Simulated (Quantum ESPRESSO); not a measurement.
Simulation results for Al2GaSiNO5 (made-up cell)

All values are calculated (Quantum ESPRESSO 7.5). Calculation on a made-up crystal cell, not a measurement, rerun at a higher cutoff and a denser mesh: periodic Kohn-Sham density functional theory in plane waves with PseudoDojo standard norm-conserving scalar-relativistic pseudopotentials, each functional with its own files (v0.5 for PBE, v0.4.1 for LDA and PBEsol), no spin polarisation, no spin-orbit coupling, atoms not relaxed, stress positive in tension, energies less a fixed whole-eV offset for each atom's element; levels are Kohn-Sham levels at fractions of this cell's reciprocal vectors, counted from the reference band (half the neutral cell's valence electrons, rounded up) at Gamma; error bars give the change to or from the runs named with them, not the error of the files; each bar is the largest change over components, and at least 0.002 eV, 0.002 eV per angstrom or 0.02 GPa; no dispersion term; energies are for the whole cell, and the offsets were chosen from early runs and are not element reference energies; machines and their load varied, so run times do not measure scaling.

```cif
# cell vector a (Å): 2.4126 1.3929 4.3730
# cell vector b (Å): -2.4126 1.3929 4.3730
# cell vector c (Å): 0.0000 -2.7858 4.3730
data_Al2GaSiNO5
_symmetry_space_group_name_H-M 'P 1'
_symmetry_Int_Tables_number 1
_cell_length_a 5.1850
_cell_length_b 5.1850
_cell_length_c 5.1850
_cell_angle_alpha 55.460
_cell_angle_beta 55.460
_cell_angle_gamma 55.460
_cell_volume 88.17
loop_
_atom_site_label
_atom_site_type_symbol
_atom_site_fract_x
_atom_site_fract_y
_atom_site_fract_z
_atom_site_occupancy
Al1 Al 0.34418 0.35491 0.35213 1
Al2 Al 0.13574 0.14307 0.14163 1
Si1 Si 0.66107 0.66310 0.62996 1
Ga1 Ga 0.85817 0.85494 0.84162 1
O1 O 0.55862 0.93639 0.25530 1
O2 O 0.26039 0.53735 0.96313 1
O3 O 0.93648 0.25788 0.53816 1
O4 O 0.42850 0.06491 0.72883 1
N1 N 0.74554 0.45685 0.04207 1
O5 O 0.06322 0.74005 0.45365 1
_calc_lattice_type 'corundum'
_calc_functional 'pbe'
_calc_cutoff 1437  # eV
_calc_fermi_dirac_smearing 0.025  # eV
_calc_scf_tolerance 1e-07  # eV
_calc_electrons_removed 0
_calc_run_command 'mpirun -np 4 pw.x -nk 4 -in in'
_calc_run_processor 'Intel Xeon, older, virtual cores'
_calc_k_mesh '8 x 8 x 8, shifted by half a step'
_calc_stress_xy ?
```

Atoms:
```csv
atoms element,atom site,atom energy offset (eV)
Al,1,-64
Al,2,-64
Si,3,-115
Ga,4,-2080
O,5,-452
O,6,-452
O,7,-452
O,8,-452
N,9,-283
O,10,-452
```

**Q.** Al2GaSiNO5 (made-up cell): stress xy?
**A.** -3.559 GPa

Further results for Al2GaSiNO5 (made-up cell):

- free energy less offsets: 1.627 eV
- scf iterations: 12
- smearing term minus ts: 0 eV
- pressure: 5.68 GPa
- stress xx: -6.166 GPa
- stress yy: -4.645 GPa
- stress zz: -6.227 GPa
- stress yz: 1.144 GPa
- stress xz: -0.6087 GPa
- reference band: 29
- error bar energy: 0.002736 eV
- error bar stress: 0.02 GPa
- error bar force: 0.002 eV/Å
- error bar next band up: 0.002 eV
- error bars from: change from the looser run of this cell
- wall time of scf and band steps on a shared machine: 1054 s

Forces:
```csv
site,x (eV/Å),y (eV/Å),z (eV/Å)
1,0.5155,1.888,0.3012
2,-0.6569,0.9269,-0.1388
3,0.605,-3.037,0.8135
4,0.8812,-2.07,0.4689
5,0.1021,-2.119,1.19
6,0.146,2.479,-0.2613
7,-1.391,0.6429,1.253
8,0.8032,-0.8536,-0.1217
9,-0.3049,0.6853,-1.598
10,-0.7001,1.457,-1.907
```

Levels:
```csv
level k point,next band up (eV)
Gamma,2.862
"(1/2,1/2,1/2)",4.556
"(0.15,0,0)",3.376
"(0,0.15,0)",3.422
"(0,0,0.15)",3.412
```
